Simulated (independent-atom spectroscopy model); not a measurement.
## Ion backscattering of GaCuSe₂

Material: GaCuSe₂, density 5.555 g/cm³ (from a cell in the Crystallography Open Database). Calculated for a thin film: kinematic factor at the mean atomic weight, Rutherford cross section in the laboratory frame with L'Ecuyer screening, area = atoms × cross section. Energy loss, isotope splitting and nuclear resonances are left out, resolution is ideal, and atoms about as light as the ion give no peak.

Conditions: 1 MeV ⁴He ions, scattering angle 165°.

```
energy (keV)  assignment  relative intensity  kinematic factor  cross section (b/sr)
         780          Cu                36.4            0.7804                  4.44
         798          Ga                41.6            0.7977                  5.07
         819          Se               100.0            0.8192                  6.10
```

Problem. How do the shares of the listed intensity compare with the atomic fractions?

Solution. Se: 56.2 % of the intensity, 50.0 % of the atoms; Ga: 23.4 % of the intensity, 25.0 % of the atoms; Cu: 20.4 % of the intensity, 25.0 % of the atoms. The Rutherford cross section grows roughly as Z².
